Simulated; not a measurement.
NiSb₂Se₄:
```yaml
crystal:
  lattice:
    - [3.91308, 0.00000, 0.00000]
    - [-1.95654, 3.38883, 0.00000]
    - [0.00000, 0.00000, 46.00000]
  atoms:
    - { symbol: Se, position: [0.00000, 0.00000, 0.60443] }
    - { symbol: Sb, position: [0.66667, 0.33333, 0.42964] }
    - { symbol: Se, position: [0.66667, 0.33333, 0.52771] }
    - { symbol: Sb, position: [0.33333, 0.66667, 0.57036] }
    - { symbol: Se, position: [0.33333, 0.66667, 0.47229] }
    - { symbol: Ni, position: [0.00000, 0.00000, 0.50000] }
    - { symbol: Se, position: [0.00000, 0.00000, 0.39557] }
```
The run is spin-polarised; directions of the spins, atom by atom: 0 0 0 0 0 ↑ 0.
The layer is periodic in x and y and isolated along z.

Relaxed with r²SCAN+D4. Special points in fractions of this cell's reciprocal vectors: Γ (0.000, 0.000, 0.000); M (0.500, 0.000, 0.000); K (0.333, 0.333, 0.000).

### Question
List the band energies nearest the valence-band maximum at these points for plane-wave PAW r²SCAN+D4.

### Answer
In eV from the valence-band maximum; about four levels below and three above (degenerate sets whole), none deeper than 8.9 eV; points with the same levels are listed once.

| k | below | above |
|---|---|---|
| Γ ↑ | -1.27 -0.85 -0.85 -0.47 | 0.81 1.67 1.67 |
| M ↑ | -2.58 -1.53 -1.33 -0.96 | 1.26 1.53 2.31 |
| K ↑ | -2.42 -2.42 -0.58 -0.58 | 1.72 2.30 2.30 |
| Γ ↓ | -1.43 -1.43 -1.12 -0.30 | 0.70 0.70 0.88 |
| M ↓ | -1.97 -1.93 -1.75 -1.42 | 0.60 0.69 1.39 |
| K ↓ | -1.95 -1.95 -1.56 -1.56 | 0.82 0.82 1.88 |

Space group P-3m1 (MnBi2Te4-type). The layer was typed in or built on a layer type; whether it exists free-standing was not checked. The cell was relaxed with r²SCAN+D4 under the symmetry of its start; its stability against distortions is not shown here. Magnetic state: ferromagnetic, the only order run, not a proven ground state. The cell computed holds one magnetic atom, so no antiferromagnetic order was within reach. Other orbital occupations within this spin state were not tried. No Hubbard U is applied. Spin–orbit coupling is left out wherever it is not named.

Potentials: the later of the program's two PAW sets.
